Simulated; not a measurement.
# fluorite-structured CmCl2

Method: LDA, scalar-relativistic; collinear spin; PAW, 420 eV, 8×8×8 k-mesh, Gaussian smearing of 0.05 eV. The datasets are the program's generated set soft_2.

```yaml
crystal:
  lattice:
    - [0.00000, 3.27302, 3.27302]
    - [3.27302, 0.00000, 3.27302]
    - [3.27302, 3.27302, 0.00000]
  atoms:
    - { symbol: Cm, position: [0.00000, 0.00000, 0.00000] }
    - { symbol: Cl, position: [0.25000, 0.25000, 0.25000] }
    - { symbol: Cl, position: [0.75000, 0.75000, 0.75000] }
```

The start was a prototype's sites filled with these elements, not a measured cell.

Magnetic state: ferromagnetic, site spin moments Cm 6.10 μB.

The run above is the reference. The same cell was run again with other input settings; several of them aren't fit for production, so the rows show the settings' effect and aren't properties of the material.

| keys changed | outcome | ΔE (meV/atom) | P (GPa) | gap on the mesh (eV) | cell moment (μB) | largest force component (eV/Å) | SCF iterations | rough core-seconds | new warnings |
| --- | --- | --- | --- | --- | --- | --- | --- | --- | --- |
| none (reference) | converged | 0.0 | 0.0 | metal | 6.33 | 0.000 | – | – | – |
| basis.ecutrho_ratio: 4 → 6 | converged | 0.0 | 0.0 | metal | 6.33 | 0.000 | 13 | 19 | – |

ΔE is the energy with the smearing extrapolated to zero. It is left out where the change alters the Hamiltonian or the spin treatment. The varied runs start from atomic densities (corrected by the program's trained start where that serves), with the default search for lower states unless a row changes it, while the reference went on from a saved state, so a magnet may end in another state whatever the setting.

Q: What happens with these changes: hamiltonian.xc: "lda" → "pbesol"?

A: outcome converged, P (GPa) 2.5, gap on the mesh (eV) metal, cell moment (μB) 6.38, largest force component (eV/Å) 0.000, SCF iterations 12, rough core-seconds 22.

1 further run (cut off, refused for memory, with changed atoms or starts, or in doubt) is left out.

Of the reference: Without a U or exact exchange the f states pile up at the Fermi level, so the metal found here may be the functional's error. Spin–orbit coupling, which matters for such heavy elements, is left out. Site moments are of spin, integrated over atomic spheres. No antiparallel order was tried.

The state of the open shells isn't shown to be the lowest.

Hardware for the timed runs behind this: 4 threads of Arm Neoverse N1. The hosts were shared, and the program was a development build.
